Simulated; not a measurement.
## From formation energies to a reaction energy: NiTeO4

Method: DFT PBE, scalar-relativistic, plane waves, PAW. All cells share a 420 eV cutoff and Γ-centred k meshes spaced at most about 0.3 Å⁻¹ (about 0.25 or finer for metals, 2π included). Spin is collinear in cells that carry moments; the others ran without spin or lost their moments.

Formation energies are uncorrected and refer to the elements' standard structures at the same level (O₂ as a molecule).

These are static total energies at zero pressure. No dispersion correction is applied, so the spacing and binding between layers, chains or molecules are poorly described (NiTeO4 I-42m, NiO2 R-3m). These runs have no spin–orbit coupling, which can matter for Te. In such compounds of Ni a zero gap at this level may well be an artefact, since no Hubbard U is applied. The reference form of Te is held partly by dispersion forces, which this level lacks. The magnetic state reached may not be the lowest.

A trial structure of NiTeO4 (reached from: random cell; relaxed: space group I-42m (No. 121), a = 4.632 Å, c = 8.915 Å) has a formation energy of -0.518 eV/atom. At its composition the lowest mixture among the elements and 18 reference phases computed alike (known compounds that weren't computed, and may change it: NiTe2O5) consists of these:

```tsv
phase	source	ΔE_f (eV/atom)
NiO2 (R-3m)	COD	-0.703
TeO2 (P2_12_12_1)	COD	-0.977
```

Q: Write the balanced decomposition and find its energy per atom, per formula unit and per mole of formula units.

A: Balancing Ni, Te and O gives NiTeO4 → NiO2 + TeO2. The left side holds 6 atoms, and the products take 3/6 (NiO2) and 3/6 (TeO2) of them. The mixture therefore lies at 3/6 × (-0.703) + 3/6 × (-0.977) = -0.840 eV/atom. The reaction energy is -0.840 − (-0.518) = -0.322 eV/atom. Times 6 atoms that is -1.932 eV per NiTeO4, and times 96.485 it is -186 kJ per mole of NiTeO4. Decomposition is downhill, so the trial structure is unstable against this mixture.
